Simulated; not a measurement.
**Computed properties of FeTe2**

FeTe$_{2}$:
```
FeTe2
1.0
    5.25737     0.00000     0.00000
    0.00000     6.25707     0.00000
    0.00000     0.00000     3.89561
Fe Te
2 4
Direct
  0.00000   0.00000   0.00000
  0.50000   0.50000   0.50000
  0.22755   0.36142   0.00000
  0.27245   0.86142   0.50000
  0.77245   0.63858   0.00000
  0.72755   0.13858   0.50000
```

Space group Pnnm (No. 58); conventional cell a = 5.2574 Å, b = 6.2571 Å, c = 3.8956 Å, α = β = γ = 90.00°.

Method: PBE in a plane-wave PAW code. Geometry: relaxed at this level of theory. Other levels are named where they apply.

**Cell and energy**

```
Quantity                                                       Value
-----------------------------------------------------  -------------
Volume per atom                                             21.36 Å³
Density                                                   8.06 g/cm³
Formation energy from the elements (no fitted shifts)  -0.17 eV/atom
```

**Electronic structure**

```
Property                                                                                                                                    Result
----------------------------------------  --------------------------------------------------------------------------------------------------------
Band gap                                                                                                                        0.07 eV (indirect)
Valence-band maximum                      on the Γ–X line, 57 % of the way from Γ (k = 0.286, 0.000, 0.000 in fractions of the reciprocal vectors)
Conduction-band minimum                                                      at T (k = 0.000, 0.500, 0.500 in fractions of the reciprocal vectors)
Smallest direct gap on the standard path                                                                                                   0.63 eV
Hole effective mass                                                                                         0.26, 0.49, 0.80 mₑ (principal values)
```

**Magnetism**

```
Property                                           Value
--------------  ----------------------------------------
Magnetic order  non-magnetic (starting moments vanished)
```

**Mechanics**

```
Item                                  Result
----------------------------------  --------
Bulk modulus (Birch–Murnaghan fit)  947 kbar
Pressure derivative B′                   4.9
```

The workflow started from an entry of the Crystallography Open Database (COD). Whether it is the stable phase at ambient conditions was not checked. Symmetry was held in the PBE relaxation; whether a distortion lowers the energy is not shown. The workflow began spin-polarised and lost its moments. The references are the lowest solids computed at this level, not always the standard phases. Spin–orbit coupling is left out wherever it is not named.

Potentials: the later of the program's two PAW sets.
